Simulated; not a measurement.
Relaxed-ion elastic tensor of AgI (rock salt, space group No. 225) in GPa (Voigt order), plane-wave PAW LDA; density 7.59 g/cm³, 25.67 Å³ per atom.

```csv
,1,2,3,4,5,6
1,89.4,39.0,39.0,0.0,0.0,0.0
2,39.0,89.4,39.0,0.0,0.0,0.0
3,39.0,39.0,89.4,0.0,0.0,0.0
4,0.0,0.0,0.0,12.4,0.0,0.0
5,0.0,0.0,0.0,0.0,12.4,0.0
6,0.0,0.0,0.0,0.0,0.0,12.4
```

Problem. Is the crystal mechanically stable?

Solution. Yes: the smallest eigenvalue of C is 12.4 GPa.

Problem. Work out the Voigt, Reuss and Hill averages.

Solution. K_V = 55.8, K_R = 55.8, K_H = 55.8; G_V = 17.5, G_R = 15.6, G_H = 16.5 GPa.

Problem. Give Young's modulus, Poisson's ratio, Pugh's ratio and the universal anisotropy index.

Solution. E = 9KG/(3K + G) = 45.2 GPa; ν = 0.37; K/G = 3.37 (ductile by the Pugh limit of 1.75); A_U = 5G_V/G_R + K_V/K_R − 6 = 0.63.

Problem. Estimate the sound speeds and the Debye temperature.

Solution. v_l = √((K + 4G/3)/ρ) = 3200 m/s, v_t = √(G/ρ) = 1480 m/s, mean 1660 m/s; Θ = (h/k)(3n/4πV)^(1/3) v_m = 168 K.

Problem. Give the Zener ratio and Young's modulus along [100], [110] and [111].

Solution. A = 2C44/(C11 − C12) = 0.49; 1/E = S11 − 2(S11 − S12 − S44/2)Γ with Γ = 0, 1/4, 1/3 gives 65.7, 39.3, 34.6 GPa.

Problem. Solve the Christoffel equation for the three sound speeds along [100], [110], [111].

Solution. Eigenvalues of C_ijkl n_j n_l equal ρv². In km/s, slowest first: [100] 1.28, 1.28, 3.43; [110] 1.28, 1.82, 3.18; [111] 1.66, 1.66, 3.09.

Space group Fm-3m (rock salt). This is a known high-pressure phase of the composition, computed here at zero pressure and temperature. The LDA relaxation kept the symmetry of its start; phonons show weakly imaginary modes. The run is not spin-polarised. Scalar-relativistic: spin–orbit coupling is off unless named, which matters more the heavier the elements.

Potentials: the earlier of the program's two PAW sets. The files were generated under PBE; for other functionals the program regenerates the frozen cores, and for LDA and PBEsol the local potential too.
